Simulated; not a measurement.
RuRhN₂ in space group R-3m (No. 166; Ru on 3b, Rh on 3a, N on 6c), PBEsol (plane waves, PAW), all energies at zero smearing, with the estimated change up to a 700 eV cutoff added, with one set of potentials and settings (totals compare only within such a set). Cell of 4 atoms (1 Ru, 1 Rh, 2 N): -12910.846 eV.

```
element                reference phase  E (eV/atom)
-------  -----------------------------  -----------
Ru       P6_3/mmc, 2 atoms in the cell   -5816.5026
Rh          Fm-3m, 1 atoms in the cell   -6338.7479
N           P2_13, 8 atoms in the cell    -378.4882
```

Formation energy per atom, worked out: (-12910.846 − 1×(-5816.5026) − 1×(-6338.7479) − 2×(-378.4882))/4 = 0.345 eV/atom (33 kJ per mol of atoms), at 0 K, without zero-point energy or fitted corrections.

The start of the workflow was typed in or built on a structure type; neither database checked (COD, Materials Project) lists it. Its standing as an ambient phase is unchecked. Symmetry was held in the PBEsol relaxation; whether a distortion lowers the energy is not shown. Spin order of the final state: ferromagnetic, the only order run, not a proven ground state. Its formation energy is positive at this level, so the cell may be metastable or incomplete. No Hubbard U is applied. The references are the lowest solids computed at this level, not always the standard phases (solids in place of the gases).

Potentials: the later of the program's two PAW sets.
